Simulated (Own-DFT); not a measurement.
# What random displacements cost in twinned zincblende GaAs, 48 atoms (As24Ga24)

These are calculations, not measurements. The program, named Own-DFT, is a retired in-house plane-wave density functional code that no person has reviewed. Each row is one single-point run on a periodic cell that was not relaxed, without spin or spin-orbit coupling.

Settings of every run: PBE; PseudoDojo norm-conserving scalar-relativistic files; cutoff 42 hartree; 4 x 4 x 2 k mesh centred on Gamma; Fermi-Dirac smearing of 0.1 eV.

Known limits: forces on such cells moved up to 12 meV/angstrom on a denser k mesh; stress not checked against mesh or cutoff.

Cell vectors in Å: (5.653, -5.653, 0.000); (0.000, 5.653, -5.653); (11.307, 11.307, 11.307). In each run every atom was moved at random and independently from its ideal site; u is the rms move along one axis. E is the free energy for each atom above the fitted value at u = 0, and F the rms of the force components.

| run | u (Å) | E (meV/atom) | F (eV/Å) | largest force (eV/Å) | P (GPa) |
|---|---|---|---|---|---|
| 1 | 0.0296 | 17.4 | 0.404 | 1.41 | 3.59 |
| 2 | 0.0306 | 15.9 | 0.371 | 1.37 | 3.57 |
| 3 | 0.0312 | ? | ? | ? | ? |
| 4 | 0.0546 | 47.5 | 0.709 | 3.20 | 4.00 |
| 5 | 0.0593 | 61.4 | 0.814 | 2.77 | 4.16 |
| 6 | 0.0610 | 64.1 | 0.861 | 3.80 | 4.20 |
| 7 | 0.0934 | 150.5 | 1.474 | 5.89 | 5.46 |
| 8 | 0.1061 | 225.9 | 1.956 | 8.70 | 6.61 |

## Worked fit

For small independent moves the energy grows as E = (3/2) K u², with K the mean stiffness felt by one atom. The runs with u up to 0.11 Å give K = 11.9 ± 0.6 eV/Å², with residuals divided by u² + 0.0006 Å², since the noise grows with the moves. The scatter is 4.2 meV/atom at u = 0.05 Å. The forces follow F = G u with G = 14.5 eV/Å²; no force at u = 0 is resolved. G exceeds K because the moves of its neighbours add to the force on an atom, and stiffness differs between atoms. The pressure follows P = 3.23 + 282 u² GPa: at fixed volume, shortened bonds push harder than stretched ones pull.

## Withheld run

Question: what energy and rms force should run 3 give?

The fit gives 17 ± 2 meV/atom and about 0.45 eV/Å. The calculation gave 18.1 meV/atom and 0.413 eV/Å.
